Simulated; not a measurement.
**TeAs: balancing the decomposition**

Computed with an electronic-structure code, DFT PBE, scalar-relativistic, plane waves, PAW. All cells share a 420 eV cutoff and Γ-centred k meshes spaced at most about 0.3 Å⁻¹ (about 0.25 or finer for metals, 2π included). No spin polarisation.

Energies over the elements count from the elements' standard structures at the same level, with no fitted energy shifts.

All energies are static (0 K, no zero-point motion). Weakly bound directions are ill-defined at this level, which has no dispersion term (Te3As2 C2/m). These runs have no spin–orbit coupling, which can matter for Te. In TeAs F-43m an odd number of electrons in the primitive cell allows no gap without spin; a larger cell or a magnetic state could open one. The reference forms of As and Te are held partly by dispersion forces, which this level lacks.

A trial structure of TeAs (reached from: InSb type (F-43m); relaxed: space group F-43m (No. 216), a = 6.637 Å) has a formation energy of 0.402 eV/atom. At its composition the lowest mixture among the elements and 2 reference phases computed alike (others may be missing) consists of these:

| phase | source | ΔE_f (eV/atom) |
| --- | --- | --- |
| As (solid) | element | -0.001 |
| Te3As2 (C2/m) | COD | -0.016 |

The lowest database cell of As (-0.001) lies slightly below the reference, hence the non-zero entry.

Q: Write the balanced decomposition and find its energy per atom, per formula unit and per mole of formula units.

A: Balancing Te and As gives 3 TeAs → As + Te3As2. The left side holds 6 atoms, and the products take 1/6 (As) and 5/6 (Te3As2) of them. The mixture therefore lies at 1/6 × (-0.001) + 5/6 × (-0.016) = -0.014 eV/atom. The reaction energy is -0.014 − (0.402) = -0.416 eV/atom. Times 2 atoms that is -0.832 eV per TeAs, and times 96.485 it is -80 kJ per mole of TeAs. Decomposition is downhill, so the trial structure is unstable against this mixture.
